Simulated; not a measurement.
NaLuSe₂: reading a single point

```xyz
4
Lattice="4.1059 0.0000 0.0000 -2.0530 3.5558 0.0000 -2.0530 1.1853 7.3055" Properties=species:S:1:pos:R:3 pbc="T T T"
Na    0.0000    0.0000    0.0000
Lu    0.0000    2.3705    3.6527
Se   -2.0530    3.5558    5.2621
Se    2.0530    1.1853    2.0433
```

Method: r2SCAN, spin-orbit coupling; PAW, plane waves to 500 eV, 6×6×6 Γ-centred mesh, fermi-dirac occupations (width 0.1 eV), atoms fixed.

The state carries no moments; the state need not be the lowest.

Question: What is the character of the valence top and the conduction bottom?

Answer: Within 0.7 eV of the edges, the states project mainly on Se p (94 %) below the gap and on Lu d (81 %) above it.

Question: How is the charge shared?

Answer: Bader charges in e: Na +0.87, Lu +1.95, Se -1.41. In the mean Lu gives up most and Se takes most.

Question: Is it stable against the elements?

Answer: -1.91 eV an atom against the elements' usual phases (free molecules for gases, crystals otherwise, with no correction for O₂ or N₂), so it is bound against them; other compounds may still compete. Relaxing would lower it.

Question: Is there a gap, and of what kind?

Answer: The gap is 2.25 eV, indirect (the least direct gap found is 3.12 eV).

Origin: a known structure type with other elements, at an estimated volume, so it need not be a known compound.

The run behind this (4 atoms in its input) needed 70 s (wall time) on 2 threads (processor not recorded). The program was a development build.
